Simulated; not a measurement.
**AcS in the CsCl-type structure**

The computed numbers are results of r²SCAN, scalar-relativistic (no spin polarisation) in a plane-wave PAW code at 600 eV, 10×10×10 k-mesh, Gaussian smearing of 0.05 eV. The datasets are the program's generated set soft_2.

```yaml
crystal:
  lattice:
    - [3.71752, 0.00000, 0.00000]
    - [0.00000, 3.71752, 0.00000]
    - [0.00000, 0.00000, 3.71752]
  atoms:
    - { symbol: Ac, position: [0.00000, 0.00000, 0.00000] }
    - { symbol: S, position: [0.50000, 0.50000, 0.50000] }
```

The cell came from substitution into a structure type; whether the compound takes it is for experiment to say.

The cell above was scaled in volume, its shape and atoms being fixed by the lattice's symmetry. Energies are counted from the cell above.

| V (Å³/atom) | ΔE (meV/atom) | P (GPa) |
| --- | --- | --- |
| 24.66 | 10.1 | 3.3 |
| 25.17 | 2.4 | 1.5 |
| 25.69 | 0.0 | 0.0 |
| 26.20 | 2.3 | -1.4 |
| 26.72 | 8.8 | -2.6 |
| 27.49 | 25.6 | -4.3 |

**Question.** What do the points give for the equilibrium volume, the bulk modulus and its pressure derivative (third-order Birch–Murnaghan)?

**Answer.** V0 = 25.69 Å³/atom, B0 = 73 GPa, B0′ = 4.3.

B0·V0 = 73.3 GPa × 25.69 Å³ = 11.75 eV/atom sets the scale: near the minimum ΔE ≈ ½ B0 V0 x², with x = V/V0 − 1, and a pressure of 0.7 GPa squeezes the volume by about 1 %. At the ends of the curve: x = −4.0 % predicts 9.4 meV/atom and the run gives 10.1; x = +7.0 % predicts 28.8 meV/atom and the run gives 25.6. Compression costs more and expansion less than the parabola says, since the crystal stiffens as it shrinks; B0′ measures that.

These numbers lack spin–orbit coupling. The cell is a metal with an odd number of electrons, and spin polarisation wasn't tried.

Time and hardware: 6 of the runs behind this (r2SCAN single point; inputs of 2 atoms) took 6.4 to 29 s of wall time each (median 7.8 s), on 2 threads (processor not recorded). The program was a development build.
